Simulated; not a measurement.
Magnetic orders of CdReO₃

Theory: DFT r2SCAN, scalar-relativistic, plane waves, PAW.

```xyz
5
Lattice="3.9330 0.0000 0.0000 0.0000 3.9330 0.0000 0.0000 0.0000 3.9330" Properties=species:S:1:pos:R:3 pbc="T T T"
Cd    0.0000    0.0000    0.0000
Re    1.9665    1.9665    1.9665
O     1.9665    1.9665    0.0000
O     1.9665    0.0000    1.9665
O     0.0000    1.9665    1.9665
```

```json
{
 "plane-wave cutoff": "500 eV",
 "Γ-centred k-mesh": "10×10×10",
 "occupation rule": "Gaussian smearing, 0.1 eV",
 "list of starting moments (μB, in atom order)": "0 3.5 0 0 0",
 "check for lower electronic states after the SCF": "off"
}
```

All runs keep this geometry, which isn't relaxed for the lowest state (largest force there 0.000 eV/Å, pressure -5.6 GPa) and needn't be a stable compound; relaxing each order can shift differences of a few meV. Site moments are spin moments in atom-centred spheres that scale with the neighbour distance. The states are those that the runs reached from these starts; a lower one can exist. No antiferromagnetic start is among these.

**Question.** Starts tried: no spin; large parallel starting moments. Which state comes out lowest, and what are the moments?

**Answer.** 

| start | ends | energy above lowest (meV/atom) | site moments (μB) | gap on mesh (eV) | P (GPa) |
| --- | --- | --- | --- | --- | --- |
| no spin | non-magnetic | 0.00 | none over 0.05 | metal | -5.6 |
| large parallel starting moments | non-magnetic | 0.00 | none over 0.05 | metal | -5.6 |

Symmetry holds off the tilts and polar distortions that many cubic perovskites undergo.

Cost: 2 runs of about 7.6 core-minutes in all, on Intel Xeon Processor @ 2.50GHz (Skylake/Cascade Lake) (shared hosts).